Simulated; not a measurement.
Data:

RbNdO2:
```xyz
4
Lattice="1.8142 1.0474 6.5174 -1.8142 1.0474 6.5174 0.0000 -2.0948 6.5174" Properties=species:S:1:pos:R:3 pbc="T T T"
Rb     0.0000     0.0000     0.0000
Nd     0.0000     0.0000     9.7762
O      0.0000     0.0000     4.4314
O      0.0000     0.0000    15.1210
```
The run started spin-polarised and ended ferromagnetic.

This is the r²SCAN-relaxed structure. Cartesian axes are those of the cell as given.

Q: All from plane-wave PAW r²SCAN, unless another level is named. Estimate the band gap.

A: 2.01 eV (smallest direct gap 2.03 eV).

Q: What about the valence-band maximum?

A: at F.

Q: Give the conduction-band minimum.

A: off the standard path, at k = (-0.010, 0.323, -0.344).

Space group R-3m. The first step of the workflow began from a Materials Project structure, measured or hypothetical; the Crystallography Open Database files this formula in space group No. 166, but the cells were not matched. Whether it is the stable phase at ambient conditions was not checked. Symmetry was held in the r²SCAN relaxation; its stability against distortions is not shown here. Spin order of the final state: ferromagnetic, the only order run, not a proven ground state. The cell computed holds one magnetic atom, so no antiferromagnetic order was within reach. Caveat: open 4f shells can settle in a state that is not the lowest. Other orbital occupations within this spin state were not tried. No Hubbard U is applied. Spin–orbit coupling is left out wherever it is not named.

Potentials: the later of the program's two PAW sets.
